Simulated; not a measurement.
The cell whose phonons are given is a generated cell of Be: the first start was made by placing the elements on the sites of a structure type, and the end was not matched to a known phase here, so it may be hypothetical. Known forms of Be include space group No. 194.

Phonons of a relaxed structure of Be by density-functional perturbation theory (low response-accuracy setting, no LO–TO term) at Γ and zone-boundary points with q components 0 or ½ of the primitive reciprocal vectors. Level of theory: PBE (plane waves to 420 eV, PAW, scalar-relativistic). Γ-centred k-mesh 30×30×30, Fermi–Dirac smearing 0.05 eV. The values are rounded to 5 cm⁻¹; in metals and narrow-gap cells they move by 10 % and more with mesh and smearing.

```
Be
1.0
   -1.11346     1.11346     3.71584
    1.11346    -1.11346     3.71584
    1.11346     1.11346    -3.71584
Be
2
Direct
  0.85079   0.85079   0.00000
  0.14921   0.14921   0.00000
```

Space group I4/mmm (No. 139).

```csv
q,wavenumbers (cm⁻¹; i marks imaginary)
Γ,"0 (×3), 425 (×2), 575"
"N (½, 0, 0)","230i, 215, 345, 505, 610, 620"
"X (½, ½, 0)","370, 535, 575 (×3), 630"
"M (½, ½, ½)","205i (×2), 400, 470 (×2), 520"
```

It is dynamically unstable: imaginary modes at N (½, 0, 0) (230i cm⁻¹), M (½, ½, ½) (205i cm⁻¹).

Following the mode at M (½, ½, ½) (one member of a degenerate set): The pattern moves Be by 1.00 (largest amplitude of each element, relative to the largest of all) and lowers the symmetry to Pnnm (No. 58) in a cell of 4 atoms. On relaxation it does not go back: it reaches Cmcm (No. 63), 0.19 eV/atom below the parent; volume -4.1 %.

Space group Cmcm (No. 63); a = 2.3519 Å, b = 6.9952 Å, c = 2.1478 Å, α = β = γ = 90.00°

| atom | site | symmetry | x | y | z |
|---|---|---|---|---|---|
| Be | 4c | m2m | 0.0000 | 0.1389 | 0.7500 |
(The calculation used a cell of 2 atoms; values per cell refer to that cell.)

No spin polarisation in the result.
